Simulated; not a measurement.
Input file for the unnamed code:

Unnamed-code input:
```yaml
crystal:
  lattice:
    - [-2.1887431804, 2.1887431804, 7.3793386766]
    - [2.1887431804, -2.1887431804, 7.3793386766]
    - [2.1887431804, 2.1887431804, -7.3793386766]
  atoms:
    - { symbol: La, position: [0.7502901512, 0.2502901512, 0.5] }
    - { symbol: La, position: [0.0002901512, 0.0002901512, 0.0] }
    - { symbol: Al, position: [0.1671321267, 0.6671321267, 0.5] }
    - { symbol: Al, position: [0.4171321267, 0.4171321267, 0.0] }
    - { symbol: Ge, position: [0.3340877221, 0.8340877221, 0.5] }
    - { symbol: Ge, position: [0.5840877221, 0.5840877221, 0.0] }
kpoints:
  mp_grid: { grid: [13, 13, 13] }
  band_path:
    path:
      - [[0.0, 0.0, 0.0], [0.0, 0.0, 0.5], [0.25, 0.25, 0.25], [0.0, 0.5, 0.0], [0.0, 0.0, 0.0], [0.5, 0.5, -0.5], [0.2719935196, 0.7280064804, -0.2719935196]]  # Γ-X-P-N-Γ-M-S
      - [[-0.2719935196, 0.2719935196, 0.2719935196], [0.0, 0.0, 0.0]]  # S_0-Γ
      - [[0.0, 0.0, 0.5], [-0.0439870392, 0.0439870392, 0.5]]  # X-R
      - [[0.5, 0.5, -0.0439870392], [0.5, 0.5, -0.5]]  # G-M
    npoints: 12
hamiltonian:
  xc: r2scan
  pseudopotentials: { kind: paw }
scf:
  n_extra_bands: 12
  convergence: { dr2_threshold: 0.0000000001 }
  occupations: { method: gaussian, width: 0.05 }
checkpoint: { write: metal.run }
output:
  forces: true
  stress: true
  eigenvalues: true
  cutoff_correction: 700 eV
  dos:
    e_range: [-15.0, 12.0]
    de: 0.05
    nscf_kmesh: { grid: [20, 20, 20] }
    projected: { site_lists: { cell: [Al, Ge, La] } }
```

Output (shortened):

```
basis.fft_grid_basis auto: the FFT boxes are laid along the combinations [[1, 0, 1], [0, 1, 1], [0, 0, 1]] of the cell's own vectors, 4.377, 4.377 and 8.002 Å …
La: projections on atomic orbitals take those of the free atom [Kr 4d10] 4f0 5s2 5p6 5d1 6s2, of charge +0.00 (hamiltonian.pseudopotentials.projection_atoms) …
Pseudopotentials: kind: paw
Pseudopotential: La, paw, valence charge 11
Pseudopotential: Al, paw, valence charge 3
Pseudopotential: Ge, paw, valence charge 14
Functional definition: r2SCAN
Crystal: 6 atoms, lattice volume = 141.406 Å³
Basis set: ecut = 500 eV, 3595 PW (Γ), FFT grids on a1+a3, a2+a3, a3, exchange–correlation on 128×128×240 points (64 copies of the dense FFT grid, shifted against one another)
Bands: 40, of which v1, the nominal top of the filled ones, is band 28 counted from 1 (27 counted from 0)
Symmetry: 8 space group operations
Space group: I41md (ITA 109), of the structure as read, at distance tolerance 5.2e-5 Å
k-points: 196 of 2197 (time reversal used)
PAW frozen core: La, regenerated for the run's functional
PAW frozen core: Al, regenerated for the run's functional
PAW frozen core: Ge, regenerated for the run's functional
Initial wavefunctions: pseudopotential atomic-orbital guess
Eigensolver: davidson
Functional: x = r2scan, c = r2scan; τ floored in thin density (d = 2e-4 eV/Å³)
SCF iter   1: F=—  HF=-22220.686426 eV  |F-HF|=—  |Δ(HF+E_count)|=         —  Δρ=7.68e-3  dr2=1.10e-1  dr2_τ=2.13e-2  ethr=1.77e-3  ⟨swp⟩=6.5  Hψ=34162  notcnv=0  defer=12
all-band conjugate gradients solve this SCF's bands
preconditioner: auto → Kerker (q_TF=auto, 2.338 Å⁻¹)
SCF iter   2: F=—  HF=-22220.812844 eV  |F-HF|=—  |Δ(HF+E_count)|=   1.26e-1  Δρ=4.23e-3  dr2=4.05e-2  dr2_τ=5.94e-4  ethr=1.96e-4  ⟨swp⟩=3.8  Hψ=17081  notcnv=0  defer=1395
SCF iter   3: F=—  HF=-22220.806604 eV  |F-HF|=—  |Δ(HF+E_count)|=   6.24e-3  Δρ=1.81e-3  dr2=6.37e-3  dr2_τ=1.73e-4  ethr=7.22e-5  ⟨swp⟩=3.5  Hψ=13429  notcnv=0  defer=1395
SCF iter   4: F=—  HF=-22220.805818 eV  |F-HF|=—  |Δ(HF+E_count)|=   7.86e-4  Δρ=5.74e-4  dr2=5.86e-4  dr2_τ=1.25e-5  ethr=1.14e-5  ⟨swp⟩=2.5  Hψ=12661  notcnv=0  defer=1395
SCF iter   5: F=—  HF=-22220.805948 eV  |F-HF|=—  |Δ(HF+E_count)|=   1.30e-4  Δρ=2.58e-4  dr2=1.53e-4  dr2_τ=1.14e-6  ethr=1.05e-6  ⟨swp⟩=2.9  Hψ=14618  notcnv=0  defer=1395
SCF iter   6: F=—  HF=-22220.805992 eV  |F-HF|=—  |Δ(HF+E_count)|=   4.33e-5  Δρ=5.49e-5  dr2=6.97e-6  dr2_τ=8.53e-8  ethr=2.73e-7  ⟨swp⟩=2.9  Hψ=11988  notcnv=0  defer=1395
SCF iter   7: F=—  HF=-22220.805993 eV  |F-HF|=—  |Δ(HF+E_count)|=   1.07e-6  Δρ=1.77e-5  dr2=5.88e-7  dr2_τ=4.99e-9  ethr=1.25e-8  ⟨swp⟩=2.6  Hψ=11048  notcnv=0  defer=1395
SCF iter   8: F=—  HF=-22220.805991 eV  |F-HF|=—  |Δ(HF+E_count)|=   1.51e-6  Δρ=4.47e-6  dr2=4.73e-8  dr2_τ=3.35e-10  ethr=1.05e-9  ⟨swp⟩=2.0  Hψ=12949  notcnv=0  defer=1395
SCF iter  11: F=-22220.805991 eV  HF=-22220.805991 eV  |F-HF|=2.18e-11  |Δ(HF+E_count)|=  4.37e-11  Δρ=7.79e-8  dr2=9.74e-12  dr2_τ=1.64e-13  ethr=1.00e-12  ⟨swp⟩=12.6  Hψ=41612  notcnv=0
SCF 1 converged in 11 iterations: F = -22220.805991 eV  dr2 = 9.74e-12
NSCF: frozen V_eff on 112 k-points
NSCF: frozen V_eff on 641 k-points
WARN: pass on a band path, mesh or list of k-points …
SCF converged after 11 iterations
Free energy (F): -22220.805991 eV
Harris-Foulkes:  -22220.805991 eV  (|F-HF|=2.18e-11)
Internal energy: -22220.804633 eV  (E = F + TS)
E sigma→0 (E₀):  -22220.805312 eV
Entropy (-TS):   -0.001358 eV (-0.226 meV/atom)
Estimated correction to a cutoff of 700 eV: -0.006495 eV
Fermi energy:    10.595891 eV
--- Per-component energies (eV) ---
  E_band       = -334.954728
  E_kinetic    = 653.606937
  E_local      = -5804.175859  (includes V_loc(G=0)·N_el)
  E_nonlocal   = 1046.454397
  E_hartree    = 2524.018670
  E_xc         = -477.615567
  E_vxc        = -520.465932  (∫ρ·V_xc dr)
  E_paw        = -15889.842855  (= ΣΔE_a)
  E_vpaw       = -784.519472  (= ΣTr[D̂ρ^β])
  E_aug_tail   = 0.000026  (compensation charges beyond the density's cutoff)
  E_vtau       = 26.107645  (kinetic-family band-sum trace: ∫τ·v_τ [+ j·A + Jᵃ·Aᵃ] dr)
  E_ewald      = -4271.095658
  E_core_change = -2.154723  (= ΣΔE_core)
  E_smearing   = -0.001358  (= −TS)
  E_closure    = 0.000000  (closes the sum)
  Σ components = -22220.805991   (vs F -22220.805991, Δ=0.00e0)
  [band-id]    e_kinetic+e_local+e_nonlocal+2·e_hartree+e_vxc+e_vpaw+e_augmentation_tail+e_vtau = -334.954919   (vs E_band -334.954728, Δ=-1.91e-4)
--- Forces (eV/Å), atoms counted from 1 ---
  atom   1  La     0.00000000     0.00000000     0.00003456
  atom   2  La     0.00000000     0.00000000     0.00003456
  atom   3  Al     0.00000000     0.00000000    -0.00065131
  atom   4  Al     0.00000000     0.00000000    -0.00065131
  atom   5  Ge     0.00000000     0.00000000     0.00061826
  atom   6  Ge     0.00000000     0.00000000     0.00061826
  max |Σ_I F_I| component: 3.01e-6 eV/Å
--- Stress (GPa, compression-positive) ---
       -0.000024       0.000000       0.000000
        0.000000      -0.000024       0.000000
        0.000000       0.000000       0.003775
  P = ⅓ Tr σ = 0.0012 GPa (0.012 kbar)
  The stress holds the Pulay correction. Without it, at fixed plane waves, as pw.x and ABINIT print it: P = -0.0324 GPa
  The stress includes an estimate of the error left by incomplete SCF convergence (largest component 0.0000 GPa).
--- Band table (eV; the first three rows and the last of 196) ---
  k-point 0: bands = ["-23.3244", "-23.2939", "-14.4431", "-14.4416", "-14.4362", "-14.4362", "-14.3877", "-14.3872", "-14.3849", "-14.3849", "-14.3808", "-14.3798", "-6.8975", "-6.5854", "-6.5854", "-6.5546", "-6.5546", "-6.4467", "-0.3787", "1.3695", "4.0086", "8.0487", "8.0487", "8.4164", "8.8242", "8.9383", "8.9383", "10.1240", "10.8390", "11.1737", "11.8664", "12.2512", "12.2512", "12.3305", "12.3305", "12.5469", "12.6983", "12.9462", "12.9788", "13.0359"]
  k-point 1: bands = ["-23.3224", "-23.2930", "-14.4429", "-14.4415", "-14.4362", "-14.4362", "-14.3879", "-14.3873", "-14.3849", "-14.3847", "-14.3806", "-14.3796", "-6.8840", "-6.6059", "-6.5994", "-6.5758", "-6.5683", "-6.4449", "-0.2729", "1.3821", "4.0759", "7.5645", "7.6443", "8.4406", "8.6771", "8.9588", "9.4222", "10.2277", "11.0838", "11.1428", "11.6979", "11.8990", "12.2790", "12.3437", "12.3862", "12.6500", "12.7310", "12.9429", "12.9758", "13.0288"]
  k-point 2: bands = ["-23.3171", "-23.2904", "-14.4424", "-14.4414", "-14.4363", "-14.4362", "-14.3883", "-14.3877", "-14.3851", "-14.3844", "-14.3800", "-14.3791", "-6.8472", "-6.6613", "-6.6359", "-6.6246", "-6.6041", "-6.4441", "0.0070", "1.4051", "4.2272", "6.9667", "6.9765", "7.9533", "8.6032", "8.9801", "10.3281", "10.3379", "10.8960", "11.0162", "11.2816", "11.8658", "12.2770", "12.5313", "12.6166", "12.6551", "12.7988", "12.9309", "12.9682", "13.0058"]
  k-point 195: bands = ["-23.3086", "-23.3083", "-14.4424", "-14.4422", "-14.4363", "-14.4363", "-14.3875", "-14.3875", "-14.3848", "-14.3847", "-14.3802", "-14.3801", "-6.6982", "-6.6812", "-6.6210", "-6.6154", "-6.5348", "-6.5198", "0.3584", "0.3721", "5.7823", "5.8811", "7.7958", "8.0692", "8.7041", "8.8604", "9.1785", "9.5849", "11.4713", "11.4966", "12.0864", "12.1472", "12.6359", "12.6637", "12.6979", "12.7423", "12.7518", "12.7629", "13.0072", "13.0151"]
  band table: 40 of 40 bands, residual norms ≤ 1.0e-3 eV
```

Cost: around 12 core-minutes (rough) on shared cores.

Space group I4_1md. The workflow started from a Materials Project entry (that database holds measured and hypothetical structures alike); the Crystallography Open Database files this formula in space group No. 109, but the cells were not matched. Its standing as an ambient phase is unchecked. The r²SCAN relaxation kept the symmetry of its start; its stability against distortions is not shown here. Spin–orbit coupling is left out wherever it is not named.

Potentials: the later of the program's two PAW sets.

The unnamed code is a plane-wave DFT program.
